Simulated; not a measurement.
## PaTe (rocksalt structure)

Level of theory: DFT, PBEsol, scalar-relativistic, collinear spin; plane waves to 420 eV with PAW datasets, 10×10×10 k-mesh, Gaussian smearing of 0.05 eV. The datasets are the program's generated set soft_2.

```cif
data_structure
_symmetry_space_group_name_H-M 'P 1'
_symmetry_Int_Tables_number 1
_cell_length_a 4.2752
_cell_length_b 4.2752
_cell_length_c 4.2752
_cell_angle_alpha 60.000
_cell_angle_beta 60.000
_cell_angle_gamma 60.000
_cell_volume 55.25
loop_
_atom_site_label
_atom_site_type_symbol
_atom_site_fract_x
_atom_site_fract_y
_atom_site_fract_z
_atom_site_occupancy
Pa1 Pa 0.50000 0.50000 0.50000 1
Te1 Te 0.00000 0.00000 0.00000 1
```

The cell was built from a prototype; rock salt is the usual structure of such lanthanide and actinide compounds.

Magnetic state: non-magnetic, site spin moments none.

Q: Which orbitals carry the states at the Fermi level, and how many states are there?

A: Within 0.1 eV of it: Pa 5f 85 %, Pa 6d 14 % (shares among the projected shells). The Fermi level sits on a steep edge: the density of states is 3.8, 6.4 and 10.8 states/eV per cell at −0.1, 0 and +0.1 eV.

Density of states (tetrahedra, averaged over 0.3 eV; states/eV per cell of 2 atoms; energy in eV from the Fermi level; projections on Löwdin-orthogonalised atomic orbitals, summed over sites):

```csv
E,total,Pa 5f down,Pa 5f up,Te 5p,Pa 6d down,Pa 6d up
-6.70,0.0,0.0,0.0,0.0,0.0,0.0
-6.40,0.1,0.0,0.0,0.0,0.0,0.0
-6.10,0.4,0.0,0.0,0.2,0.1,0.1
-5.80,1.0,0.0,0.0,0.5,0.1,0.1
-5.50,1.4,0.0,0.0,0.7,0.2,0.2
-5.20,1.4,0.0,0.0,0.8,0.2,0.2
-4.90,1.0,0.0,0.0,0.6,0.1,0.1
-4.60,1.4,0.0,0.0,0.8,0.2,0.2
-4.30,3.1,0.0,0.0,1.8,0.5,0.5
-4.00,3.4,0.1,0.1,2.1,0.5,0.5
-3.70,4.1,0.1,0.1,2.5,0.5,0.5
-3.40,2.0,0.1,0.1,1.2,0.2,0.2
-3.10,0.8,0.1,0.1,0.5,0.1,0.1
-2.80,0.0,0.0,0.0,0.0,0.0,0.0
-2.50,0.0,0.0,0.0,0.0,0.0,0.0
-2.20,0.2,0.0,0.0,0.0,0.1,0.1
-1.90,0.4,0.0,0.0,0.0,0.1,0.1
-1.60,0.6,0.1,0.1,0.0,0.2,0.2
-1.30,0.9,0.1,0.1,0.1,0.3,0.3
-1.00,1.4,0.3,0.3,0.1,0.4,0.4
-0.70,1.8,0.5,0.5,0.1,0.4,0.4
-0.40,2.0,0.6,0.6,0.0,0.3,0.3
-0.10,4.2,1.6,1.6,0.0,0.5,0.5
0.20,9.2,4.3,4.3,0.0,0.3,0.3
0.50,13.6,6.2,6.2,0.0,0.5,0.5
0.80,11.5,5.5,5.5,0.1,0.2,0.2
1.10,1.7,0.6,0.6,0.0,0.2,0.2
1.40,2.1,0.6,0.6,0.1,0.3,0.3
1.70,2.9,0.7,0.7,0.2,0.5,0.5
2.00,2.8,0.4,0.4,0.2,0.7,0.7
2.30,3.2,0.3,0.3,0.2,1.0,1.0
2.60,3.7,0.2,0.2,0.3,1.1,1.1
2.90,3.3,0.2,0.2,0.3,1.0,1.0
3.20,2.6,0.1,0.1,0.3,0.7,0.7
3.50,1.0,0.1,0.1,0.3,0.2,0.2
3.80,2.8,0.1,0.1,0.4,1.0,1.0
4.10,1.4,0.0,0.0,0.3,0.3,0.3
4.40,1.7,0.0,0.0,0.3,0.3,0.3
4.70,1.9,0.0,0.0,0.4,0.3,0.3
5.00,1.7,0.0,0.0,0.3,0.3,0.3
5.30,1.6,0.0,0.0,0.3,0.2,0.2
5.60,1.0,0.0,0.0,0.2,0.1,0.1
5.90,0.7,0.0,0.0,0.2,0.1,0.1
```

The calculation's cell holds 29 valence electrons, an odd number. Without magnetic order each band takes two, so one stays part-filled and the crystal must be a metal. (Only strong correlation, outside this picture, could make a Mott insulator of it.)

No spin–orbit coupling, a notable omission for heavy elements. The starting moments died out; a magnetic state reached from other starts isn't excluded.

Time and hardware: the run behind this (2 atoms in its input, 3 SCF iterations) took 14 s of wall time on 4 threads (processor not recorded). The command was `dft run input.yaml --threads 4 --pin off --max-ram 4096MiB --backend cpu --events-out ev --progress --plain --runs-dir out`. The program was a development build.
